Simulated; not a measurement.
The relaxed structure here is a generated cell of AlFe: the first start was made by placing the elements on the sites of a structure type, and the end was not matched to a known phase here, so it may be hypothetical. Known forms of AlFe include space group No. 221.

One starting cell of AlFe (a generated cell, AlFe built in the AFLOW prototype AB_hP12_194_af_bf (as in MoC)) was relaxed twice with the program (plane waves, PAW, scalar-relativistic): with PBEsol at 420 eV and with PBE at 420 eV. The PBEsol result:

```cif
data_Al6Fe6
_chemical_formula_sum 'Fe6 Al6'
_space_group_name_H-M_alt 'P 1'
_space_group_IT_number 1
_cell_length_a 4.15206
_cell_length_b 4.15206
_cell_length_c 10.01152
_cell_angle_alpha 90.000
_cell_angle_beta 90.000
_cell_angle_gamma 120.000
loop_
_space_group_symop_operation_xyz
  'x, y, z'
loop_
_atom_site_label
_atom_site_type_symbol
_atom_site_fract_x
_atom_site_fract_y
_atom_site_fract_z
_atom_site_occupancy
Fe1 Fe 0.00000 0.00000 0.25000 1
Fe2 Fe 0.00000 0.00000 0.75000 1
Fe3 Fe 0.33333 0.66667 0.63474 1
Fe4 Fe 0.66667 0.33333 0.13474 1
Fe5 Fe 0.66667 0.33333 0.36526 1
Fe6 Fe 0.33333 0.66667 0.86526 1
Al1 Al 0.00000 0.00000 0.00000 1
Al2 Al 0.00000 0.00000 0.50000 1
Al3 Al 0.33333 0.66667 0.12155 1
Al4 Al 0.66667 0.33333 0.62155 1
Al5 Al 0.66667 0.33333 0.87845 1
Al6 Al 0.33333 0.66667 0.37845 1
```

| quantity | PBEsol | PBE |
|---|---|---|
| space group | P6₃/mmc | P6₃/mmc |
| volume (Å³/atom) | 12.46 | (withheld) |
| a (Å) | 4.152 | (withheld) |
| c (Å) | 10.012 | (withheld) |
| gap (eV, no spin-orbit coupling) | 0.00 | (withheld) |
| spin order | ferromagnetic | (withheld) |
| net moment (μB/atom) | 0.96 | (withheld) |

### Question
What does PBE give for the same quantities?

### Answer

- volume (Å³/atom), PBE: 12.91
- a (Å), PBE: 4.203
- c (Å), PBE: 10.129
- gap (eV, no spin-orbit coupling), PBE: 0.00
- spin order, PBE: ferromagnetic
- net moment (μB/atom), PBE: 1.00

Both levels end in the same structure; PBE's volume is 3.7 % larger. Neither column is exact.

Spin states reached: ferromagnetic; spin orders were not searched systematically.

The run could not lose the symmetry of its start: the end is stationary, and may be a saddle point rather than a minimum.

The program is an electronic-structure code.
